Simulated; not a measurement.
A scan (energy against volume; even scaling of the relaxed cell, symmetry kept) gave these values. Computed with r2SCAN (plane waves to 500 eV, PAW, scalar-relativistic).

| Item | Result |
|---|---|
| Bulk modulus at fixed cell shape B₀ (third-order Birch-Murnaghan fit) | 19.8 GPa |
| Pressure derivative B₀′ (fit) | 6.0 |
| Equilibrium volume of the fit | 36.43 Å³/atom |

Question: Of these crystals, all scanned alike, which one is it?
(A) Zn (hcp, Mg type)
(B) CdGeAs₂ (chalcopyrite)
(C) Te (trigonal-Te type, space group P3_121)
(D) NiSi (MnP type, space group Pnma)

Answer: C, Te (trigonal-Te type, space group P3_121). The others have, for the bulk modulus at fixed cell shape: NiSi 181 GPa, Zn 93.0 GPa, CdGeAs2 61.3 GPa

All were relaxed with their symmetry unable to fall. NiSi is run without spin polarisation. Relaxed CdGeAs2 has the space group of a phase filed in the COD or a table of measured cells, and wasn't matched to it further. Spin-orbit coupling is left out. With the shape held, the modulus is that of even scaling; a crystal free to change shape is softer.

(A scan under strain: stresses follow from slopes of the energy per volume, elastic moduli from its curvatures.)
